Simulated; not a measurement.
AlN in space group P6_3mc (No. 186; Pearson symbol hP12) under volume change, the unnamed program at the PBE level (PAW), shape and atoms relaxed at each volume.

```json
[
 {"V (Å³/atom)": "9.705", "E − E(relaxed) (meV/atom)": "60.6", "P (GPa)": "21.84", "gap on the k-mesh (eV)": "3.88"},
 {"V (Å³/atom)": "10.025", "E − E(relaxed) (meV/atom)": "25.6", "P (GPa)": "13.46", "gap on the k-mesh (eV)": "3.86"},
 {"V (Å³/atom)": "10.345", "E − E(relaxed) (meV/atom)": "6.1", "P (GPa)": "6.23", "gap on the k-mesh (eV)": "3.83"},
 {"V (Å³/atom)": "10.665", "E − E(relaxed) (meV/atom)": "0.0", "P (GPa)": "0.00", "gap on the k-mesh (eV)": "3.80"},
 {"V (Å³/atom)": "10.985", "E − E(relaxed) (meV/atom)": "5.5", "P (GPa)": "-5.38", "gap on the k-mesh (eV)": "3.74"},
 {"V (Å³/atom)": "11.305", "E − E(relaxed) (meV/atom)": "21.0", "P (GPa)": "-10.02", "gap on the k-mesh (eV)": "3.50"},
 {"V (Å³/atom)": "11.625", "E − E(relaxed) (meV/atom)": "45.1", "P (GPa)": "-14.03", "gap on the k-mesh (eV)": "3.27"}
]
```

What does a third-order Birch–Murnaghan fit give for V₀, B₀ and B′?

V₀ = 10.66 Å³/atom, B₀ = 193 GPa, B′ = 3.9.

How does the gap respond to pressure near equilibrium?

It widens slowly under compression, from 3.80 eV at zero pressure to 3.83 eV at 6.23 GPa, and narrows faster under expansion, to 3.74 eV at -5.38 GPa and 3.50 eV at -10.02 GPa. One slope therefore doesn't describe the whole range (for the gap sampled on this mesh).

The cell is a constructed one: a structure type filled with these elements. Its sites differ from those of the usual phase in this space group: another stacking or structure type. The PBE relaxation kept the symmetry of its start; phonons on a q-mesh show no instability.

Potentials: the later of the program's two PAW sets.
